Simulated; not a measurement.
Nb₂C:
```yaml
crystal:
  lattice:
    - [3.13764, 0.00000, 0.00000]
    - [-1.56882, 2.71727, 0.00000]
    - [0.00000, 0.00000, 4.98827]
  atoms:
    - { symbol: Nb, position: [0.66667, 0.33333, 0.75036] }
    - { symbol: Nb, position: [0.33333, 0.66667, 0.24964] }
    - { symbol: C, position: [0.00000, 0.00000, 0.00000] }
```

Relaxed with PBE.

Q: Map the valence electron density (e/Å³), cut off at 2 on the plane through (0.667, 0.333, 0.750) spanned by u = [0, 0, 1] and v = [1, -1, 0] in lattice vectors, from PBE (plane waves, PAW).

A: x is the fraction of u, y of v (the angle between them is 90°; rows are the nearest grid lines); atoms in the plane: Nb at (0.00, 0.00), Nb at (0.50, 0.67), C at (0.25, 0.33).
```
y \ x   0.000  0.0800  0.200  0.280  0.360  0.440  0.560  0.640  0.720  0.800  0.920   1.00
------  -----  ------  -----  -----  -----  -----  -----  -----  -----  -----  -----  -----
1.00     2.00    2.00  0.590  0.209  0.173  0.176  0.207  0.220  0.249  0.608   2.00   2.00
0.926    2.00    2.00  0.436  0.219  0.191  0.197  0.225  0.224  0.235  0.439   2.00   2.00
0.852    1.51   0.911  0.275  0.239  0.277  0.447  0.487  0.296  0.228  0.265  0.985   1.51
0.778   0.284   0.238  0.221  0.287  0.842   2.00   2.00  0.845  0.277  0.226  0.272  0.284
0.704   0.195   0.177  0.197  0.376   2.00   2.00   2.00   2.00  0.387  0.233  0.213  0.195
0.630   0.193   0.177  0.199  0.380   2.00   2.00   2.00   2.00  0.386  0.232  0.212  0.193
0.556   0.207   0.218  0.289  0.382  0.956   2.00   2.00  0.796  0.259  0.207  0.208  0.207
0.444   0.243   0.423   1.03   1.13  0.756  0.442  0.242  0.176  0.157  0.156  0.181  0.243
0.370   0.268   0.605   1.71   1.74   1.20  0.478  0.184  0.146  0.137  0.138  0.169  0.268
0.296   0.269   0.608   1.71   1.74   1.20  0.476  0.183  0.146  0.137  0.138  0.170  0.269
0.222   0.324   0.501   1.07   1.11  0.697  0.359  0.190  0.163  0.155  0.159  0.221  0.324
0.148    1.51    1.06  0.501  0.436  0.333  0.247  0.203  0.192  0.190  0.229  0.900   1.51
0.0741   2.00    2.00  0.467  0.239  0.200  0.191  0.209  0.215  0.230  0.430   2.00   2.00
0.000    2.00    2.00  0.590  0.209  0.173  0.176  0.207  0.220  0.249  0.608   2.00   2.00
```

The density is the valence pseudo-density with augmentation charge, so density and ELF within about 1 Å of a nucleus are not all-electron values.

Space group P-3m1. The workflow started from a Materials Project entry (that database holds measured and hypothetical structures alike); the Crystallography Open Database copy checked does not list it. Whether it is the stable phase at ambient conditions was not checked. The PBE relaxation kept the symmetry of its start; of distortions, only those at the zone centre were tested. No spin polarisation was allowed.

Potentials: the later of the program's two PAW sets.
